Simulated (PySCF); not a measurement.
A molecule has these computed properties:

- mean static polarisability (r2SCAN/def2-TZVPD, PySCF; gas phase, geometry ωB97X-D3(BJ)/def2-TZVPD): 29.0 bohr³
- orbital gap (PBE/def2-TZVPD, PySCF; gas phase, geometry PBE0-D3(BJ)/def2-TZVPD): 1.17 eV
- highest occupied level (PBE0/def2-TZVPD, PySCF; gas phase, geometry PBE0-D3(BJ)/def2-TZVPD): -7.04 eV
- dipole moment (PBE/def2-TZVPD, PySCF; gas phase, geometry PBE0-D3(BJ)/def2-TZVPD): 1.60 D
- highest occupied level (PBE/def2-TZVPD, PySCF; gas phase, geometry PBE0-D3(BJ)/def2-TZVPD): -5.65 eV
- dipole moment (r2SCAN/def2-TZVPD, PySCF; gas phase, geometry ωB97X-D3(BJ)/def2-TZVPD): 1.58 D
- mean static polarisability (PBE0/def2-TZVPD, PySCF; gas phase, geometry PBE0-D3(BJ)/def2-TZVPD): 28.8 bohr³
- orbital gap (r2SCAN/def2-TZVPD, PySCF; gas phase, geometry ωB97X-D3(BJ)/def2-TZVPD): 1.70 eV
- mean static polarisability (M06-2X/def2-TZVPD, PySCF; gas phase, geometry ωB97X-D3(BJ)/def2-TZVPD): 28.6 bohr³

Task: Identify it.
A) ClGe⁺ (cation, SMILES [Cl][Ge+])
B) CHCl (SMILES [CH]Cl)
C) HClSi (SMILES [SiH]Cl)
D) Cl3Ga (SMILES [Cl][Ga]([Cl])[Cl])

Result: B, CHCl (SMILES [CH]Cl). The others differ: Cl3Ga (SMILES [Cl][Ga]([Cl])[Cl]) has dipole moment 0.00 D (r2SCAN/def2-TZVPD, PySCF; gas phase, geometry B3LYP-D3(BJ)/def2-SVP) and orbital gap 5.50 eV (r2SCAN/def2-TZVPD, PySCF; gas phase, geometry B3LYP-D3(BJ)/def2-SVP); ClGe⁺ (cation, SMILES [Cl][Ge+]) has orbital gap 4.62 eV (PBE/def2-TZVPD, PySCF; gas phase, geometry r2SCAN-D4/def2-TZVP) and highest occupied level -14.97 eV (PBE/def2-TZVPD, PySCF; gas phase, geometry r2SCAN-D4/def2-TZVP); HClSi (SMILES [SiH]Cl) has orbital gap 2.09 eV (PBE/def2-TZVPD, PySCF; gas phase, geometry PBE-D3(BJ)/def2-TZVP) and dipole moment 0.94 D (PBE/def2-TZVPD, PySCF; gas phase, geometry PBE-D3(BJ)/def2-TZVP).
